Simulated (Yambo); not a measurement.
Yambo run on Na₂Se (anti-fluorite, space group Fm-3m, No. 225). The wavefunctions are norm-conserving PBE (stringent potentials; Quantum ESPRESSO, 104 Ry, without SOC) ones on a 4×4×4 mesh (21 occupied bands); a = 4.7893 Å, b = 4.7893 Å, c = 4.7893 Å, α = 60.00°, β = 60.00°, γ = 60.00°.

Yambo input:

```
rim_cut
HF_and_locXC
RandQpts= 1000000
RandGvec= 1 Ry
EXXRLvcs= 104 Ry
VXCRLvcs= 416 Ry
% QPkrange
 1 | 1 | 21 | 22 |
 3 | 3 | 21 | 22 |
 7 | 7 | 21 | 22 |
 8 | 8 | 21 | 22 |
%
```

k points by index: 1 = Γ, 3 = L, 7 = X, 8 = W.

Resulting energies as the program prints them:

```
#    K-point    Band    Eo [eV]    Ehf [eV]    Vxc [eV]    Vnlxc [eV]
#
    1    21    0.000000    -2.915305    -13.03234    -15.94765
    1    22    2.113244    5.247397    -7.962844    -4.828690
    3    21    -0.159803    -3.161296    -12.92753    -15.92902
    3    22    4.200247    7.968901    -8.323143    -4.554489
    7    21    -0.527166    -3.686500    -12.46477    -15.62410
    7    22    3.521481    6.732621    -6.323679    -3.112540
    8    21    -0.656754    -3.794381    -12.04872    -15.18635
    8    22    4.597544    7.992382    -7.032653    -3.637815
```
Exchange alone, without screening.

Geometry relaxed with PBEsol.
